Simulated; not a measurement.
An input:

Input:
```yaml
crystal:
  lattice:
    - [0.0, 2.515731261, 2.515731261]
    - [2.515731261, 0.0, 2.515731261]
    - [2.515731261, 2.515731261, 0.0]
  atoms:
    - { symbol: Pb, position: [0.0, 0.0, 0.0] }
kpoints:
  mp_grid: { grid: [14, 14, 14] }
basis: { xc_grid: 2 }
hamiltonian:
  xc: pbe
  pseudopotentials: { kind: paw }
scf:
  occupations: { method: gaussian, width: 0.1 }
relax:
  f_tol: 0.01
  max_steps: 60
  cell: { stress_tol: 0.008 }
output: { eigenvalues: true }
```

**Question.** How many symmetry operations and irreducible k-points will the run report?

**Answer.** 48 operations, 104 of 2744 k-points.

**Question.** With a cutoff of 420 eV, how many plane waves at Γ?

**Answer.** 609.

It took around 10 core-seconds (rough) on shared server cores.

Space group Fm-3m (fcc (Cu type)). The PBE relaxation kept the symmetry of its start. Scalar-relativistic: spin–orbit coupling is off unless named, which matters more the heavier the elements.

Potentials: the later of the program's two PAW sets.

The program is a plane-wave DFT code.
